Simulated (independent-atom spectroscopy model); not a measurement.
X-ray reflectivity of Au / Si₃N₄ / Si

Model calculation of the specular X-ray reflectivity by Parratt recursion with Névot-Croce roughness and Henke factors; no beam divergence or background; θ is the grazing angle of incidence, not 2θ. Photon energy 10000 eV; layers from the top.

```tsv
layer	density (g/cm³)	thickness (nm)	roughness of its top (nm)
Au	17.61	27.4	0.63
Si₃N₄	3	3.72	0.41
Si	2.33	substrate	0.21
```

(θ (°), log₁₀ R): (0.080, -0.01), (0.110, -0.02), (0.140, -0.02), (0.170, -0.03), (0.200, -0.04), (0.230, -0.04), (0.260, -0.05), (0.290, -0.06), (0.320, -0.08), (0.350, -0.10), (0.380, -0.14), (0.410, -0.23), (0.440, -0.61), (0.470, -0.76), (0.500, -1.32), (0.530, -1.08), (0.560, -1.58), (0.590, -1.74), (0.620, -1.46), (0.650, -1.93), (0.680, -2.38), (0.710, -1.82), (0.740, -1.99), (0.770, -3.03), (0.800, -2.38), (0.830, -2.13), (0.860, -2.55), (0.890, -3.72), (0.920, -2.56), (0.950, -2.47), (0.980, -3.05), (1.010, -3.80), (1.040, -2.81), (1.070, -2.80), (1.100, -3.47), (1.130, -4.00), (1.160, -3.11), (1.190, -3.11), (1.220, -3.77), (1.250, -4.40), (1.280, -3.44), (1.310, -3.41), (1.340, -3.97), (1.370, -5.05), (1.400, -3.80), (1.430, -3.68), (1.460, -4.11), (1.490, -5.75), (1.520, -4.17), (1.550, -3.93), (1.580, -4.22), (1.610, -5.32), (1.640, -4.51), (1.670, -4.17), (1.700, -4.34), (1.730, -5.07), (1.760, -4.80), (1.790, -4.40), (1.820, -4.49), (1.850, -5.03)

The reflectivity stays below one half from 0.44° on. Away from its ends the grid shows 12 minima deeper than 0.02 in log₁₀ R, and log₁₀ R is -5.0 at 1.85°. Above the critical angle this step would barely resolve the fastest fringes.
